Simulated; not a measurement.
An elastic tensor (GPa, Voigt order, standard axes) from DFT-PBEsol with PAW potentials:

```
52.2  54.9  54.9   0.0   0.0   0.0
54.9  52.2  54.9   0.0   0.0   0.0
54.9  54.9  52.2   0.0   0.0   0.0
 0.0   0.0   0.0  -6.3   0.0   0.0
 0.0   0.0   0.0   0.0  -6.3   0.0
 0.0   0.0   0.0   0.0   0.0  -6.3
```

Problem. Pick the material that matches.
A. GaP, rock salt
B. LaB6, Pm-3m (La on 1a, B on 6f)
C. La, diamond
D. SnC, zinc blende

Solution. C, La, diamond

Space group Fd-3m (diamond). The start of the workflow was typed in or built on a structure type; neither database checked (COD, Materials Project) lists it. It is not the phase usual at ambient conditions (space group No. 194). The cell was relaxed with PBEsol under the symmetry of its start. At this level the phase is mechanically unstable. The volume moved by -40 % from the start of the relaxation. As this level gives no gap, shear constants depend on the k-mesh and smearing (Fermi–Dirac, 0.1 eV here). Scalar-relativistic: spin–orbit coupling is off unless named, which matters more the heavier the elements.

Potentials: the earlier of the program's two PAW sets. The files were generated under PBE; for other functionals the program regenerates the frozen cores, and for LDA and PBEsol the local potential too.
